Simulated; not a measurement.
## Relaxation of Ta2Sn

Level of theory: DFT PBE, scalar-relativistic, plane waves, PAW. (420 eV cutoff, 15×15×6 k-mesh, Gaussian smearing of 0.10 eV, no spin polarisation)

What was changed in Nb2C: C → Sn, Nb → Ta on all its sites, cell and atoms relaxed.

Spin–orbit coupling is left out, which can shift energies with elements as heavy as these.

Input:

```yaml
crystal:
  lattice:
    - [3.295990284, 0.0, 0.0]
    - [-1.647995142, 2.8544113166, 0.0]
    - [0.0, 0.0, 6.5762093005]
  atoms:
    - { symbol: Ta, position: [0.6666666667, 0.3333333333, 0.6504048623] }
    - { symbol: Ta, position: [0.3333333333, 0.6666666667, 0.3495951377] }
    - { symbol: Sn, position: [0.0, 0.0, 0.0] }
basis:
  ecutwfc: 420
kpoints:
  mp_grid: { grid: [15, 15, 6] }
hamiltonian:
  xc: pbe
scf:
  occupations: { method: gaussian, width: 0.1 }
output:
  forces: true
  stress: true
  eigenvalues: true
relax:
  adjacent_minimum: "off"
  f_tol: 0.01
  max_steps: 60
  cell: { stress_tol: 0.1 }
```

F is the free energy. Steps run on the plane waves of an earlier cell, but the last one, and at times one on the way, on a freshly chosen basis, so a repeated geometry can differ a little in energy.

Steps:

```
step F − F(1) (eV) largest force component (eV/Å) V (Å³/atom) P (GPa)
   1         0.0000                           0.079       20.623    -0.36
   2         0.0014                           0.105       20.402     1.27
   3        -0.0011                           0.017       20.627    -0.28
   4        -0.0014                           0.010       20.564     0.06
   5        -0.0013                           0.009       20.564     0.06
```

Relaxed structure:

```cif
data_structure
_symmetry_space_group_name_H-M 'P 1'
_symmetry_Int_Tables_number 1
_cell_length_a 3.2842
_cell_length_b 3.2842
_cell_length_c 6.6045
_cell_angle_alpha 90.000
_cell_angle_beta 90.000
_cell_angle_gamma 120.000
_cell_volume 61.69
loop_
_atom_site_label
_atom_site_type_symbol
_atom_site_fract_x
_atom_site_fract_y
_atom_site_fract_z
_atom_site_occupancy
Ta1 Ta 0.66667 0.33333 0.64967 1
Ta2 Ta 0.33333 0.66667 0.35033 1
Sn1 Sn 0.00000 0.00000 0.00000 1
```

The structure is trigonal, space group P-3m1 (No. 164). The conventional cell has a = 3.284 Å, b = 3.284 Å, c = 6.604 Å, α = 90.00°, β = 90.00°, γ = 120.00°. Ta (site symmetry 3m) has 3 Ta at 2.74 Å and 3 Sn at 2.99 Å as nearest neighbours. Sn (site symmetry -3m) has 6 Ta at 2.99 Å and 6 Sn at 3.28 Å as nearest neighbours.

The run converged. The run took of the order of 50 core-seconds.